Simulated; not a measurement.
PbS (rock salt)

```
PbS
1.0
    0.00000     2.95152     2.95152
    2.95152     0.00000     2.95152
    2.95152     2.95152     0.00000
Pb S
1 1
Direct
  0.00000   0.00000   0.00000
  0.50000   0.50000   0.50000
```

E(V) scan at fixed shape, V₀ the volume above. Symmetry pins the atoms to their sites.

These are PBEsol (plane waves to 420 eV, PAW, scalar-relativistic) values and carry that method's errors. k mesh 14×14×14 (Γ-centred), Fermi-Dirac smearing 0.05 eV. Energies are smeared free energies. PbS was relaxed with its symmetry unable to fall. Spin-orbit coupling is left out, though Pb is heavy. The relaxation of PbS began in Pnma and ended in this group. ΔE is measured from the relaxed starting cell.

```
V (Å³/atom)  ΔE (meV/atom)
-----------  -------------
23.141                57.7
23.655                35.5
24.169                19.2
24.684                 8.2
25.198                 2.0
25.712                 0.0
26.226                 1.9
26.741                 7.2
27.255                15.6
27.769                26.9
28.283                40.7
```

**Question.** What is the fitted pressure derivative B₀′?

**Answer.** 4.2.

**Question.** What bulk modulus B₀ follows from a third-order Birch-Murnaghan fit?

**Answer.** 59.8 GPa. Check by three points about V = 25.712 Å³/atom, step 0.514: d²E/dV² ≈ (2.0 − 2·0.0 + 1.9) meV / 0.514² = 0.0147 eV/Å⁶, and V·d²E/dV² × 160.2 = 60.8 GPa.

(Under strain, the slope of the energy per volume gives the stress and its curvature an elastic modulus.)
